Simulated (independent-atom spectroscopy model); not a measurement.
Model calculation of the specular X-ray reflectivity by Parratt recursion with Névot-Croce roughness and Henke factors; no beam divergence or background; θ is the grazing angle of incidence, not 2θ. Photon energy 8047.8 eV (λ = 1.5406 Å).

Q: A film of Ir lies on MgO (density 3.58 g/cm³, roughness 0.23 nm). What thickness, density and surface roughness give this curve?

(θ (°), log₁₀ R): (0.070, -0.01), (0.090, -0.01), (0.110, -0.02), (0.130, -0.02), (0.150, -0.02), (0.170, -0.03), (0.190, -0.03), (0.210, -0.03), (0.230, -0.04), (0.250, -0.04), (0.270, -0.05), (0.290, -0.05), (0.310, -0.05), (0.330, -0.06), (0.350, -0.07), (0.370, -0.07), (0.390, -0.08), (0.410, -0.09), (0.430, -0.10), (0.450, -0.11), (0.470, -0.12), (0.490, -0.14), (0.510, -0.17), (0.530, -0.22), (0.550, -0.30), (0.570, -0.43), (0.590, -0.60), (0.610, -0.75), (0.630, -0.86), (0.650, -1.01), (0.670, -1.08), (0.690, -1.18), (0.710, -1.32), (0.730, -1.29), (0.750, -1.48), (0.770, -1.52), (0.790, -1.48), (0.810, -1.72), (0.830, -1.73), (0.850, -1.64), (0.870, -1.87), (0.890, -1.97), (0.910, -1.79), (0.930, -1.94), (0.950, -2.23), (0.970, -2.00), (0.990, -1.98), (1.010, -2.33), (1.030, -2.31), (1.050, -2.08), (1.070, -2.25), (1.090, -2.63), (1.110, -2.34), (1.130, -2.23), (1.150, -2.56), (1.170, -2.77), (1.190, -2.39), (1.210, -2.41), (1.230, -2.86), (1.250, -2.82)

A: The curve was made with thickness 52 nm, density 19.87 g/cm³ and roughness 0.39 nm. In a fit the fringe spacing fixes the thickness, the fringe contrast, and the critical angle where the film's is the higher one, the density, and the decay at high angle the roughness.
